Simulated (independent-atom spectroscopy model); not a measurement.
X-ray reflectivity of Pd / CoSi₂ / MoSe₂ / Si

Model calculation of the specular X-ray reflectivity by Parratt recursion with Névot-Croce roughness and Henke factors; no beam divergence or background; θ is the grazing angle of incidence, not 2θ. Photon energy 6930.3 eV; layers from the top.

```csv
layer,density (g/cm³),thickness (nm),roughness of its top (nm)
Pd,11.63,10.2,0.48
CoSi₂,4.72,25.6,0.24
MoSe₂,6.57,52,0.53
Si,2.33,substrate,0.54
```

(θ (°), log₁₀ R): (0.060, -0.01), (0.070, -0.01), (0.080, -0.01), (0.090, -0.02), (0.100, -0.02), (0.110, -0.02), (0.120, -0.02), (0.130, -0.02), (0.140, -0.03), (0.150, -0.03), (0.160, -0.03), (0.170, -0.03), (0.180, -0.04), (0.190, -0.04), (0.200, -0.04), (0.210, -0.04), (0.220, -0.04), (0.230, -0.05), (0.240, -0.05), (0.250, -0.05), (0.260, -0.06), (0.270, -0.06), (0.280, -0.06), (0.290, -0.06), (0.300, -0.07), (0.310, -0.07), (0.320, -0.07), (0.330, -0.08), (0.340, -0.08), (0.350, -0.09), (0.360, -0.10), (0.370, -0.11), (0.380, -0.11), (0.390, -0.11), (0.400, -0.12), (0.410, -0.13), (0.420, -0.15), (0.430, -0.17), (0.440, -0.17), (0.450, -0.18), (0.460, -0.19), (0.470, -0.20), (0.480, -0.21), (0.490, -0.24), (0.500, -0.26), (0.510, -0.28), (0.520, -0.31), (0.530, -0.36), (0.540, -0.39), (0.550, -0.41)

The reflectivity stays below one half from 0.52° on. Away from its ends the grid shows no minima deeper than 0.02 in log₁₀ R, and log₁₀ R is -0.4 at 0.55°.
